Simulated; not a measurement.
SrZrO3 in space group R3c (No. 161; Sr on 6a, Zr on 6a, O on 18b), plane-wave PAW PBEsol, all energies at zero smearing, with the estimated change up to a 700 eV cutoff added, with one set of potentials and settings (totals compare only within such a set). Cell of 10 atoms (2 Sr, 2 Zr, 6 O): -18625.236 eV.

```
element                            reference phase  E (eV/atom)
-------  -----------------------------------------  -----------
Sr                      Fm-3m, 1 atoms in the cell   -3492.2323
Zr                       Cmmm, 3 atoms in the cell   -4128.6684
O        C2/m, 4 atoms in the cell, spin-polarised    -558.3609
```

Formation energy per atom, worked out: (-18625.236 − 2×(-3492.2323) − 2×(-4128.6684) − 6×(-558.3609))/10 = -3.327 eV/atom (-321 kJ per mol of atoms), at 0 K, without zero-point energy or fitted corrections.

The start of the workflow was typed in or built on a structure type; neither database checked (COD, Materials Project) lists it. COD files the formula under space group No. 62, 63, 221, so this cell is another polymorph or a model. Its standing as an ambient phase is unchecked. The PBEsol relaxation kept the symmetry of its start; phonons on a q-mesh show no instability. No spin polarisation was allowed. The references are the lowest solids computed at this level, not always the standard phases (solids in place of the gases).

Potentials: the earlier of the program's two PAW sets. The files were generated under PBE; for other functionals the program regenerates the frozen cores, and for LDA and PBEsol the local potential too.
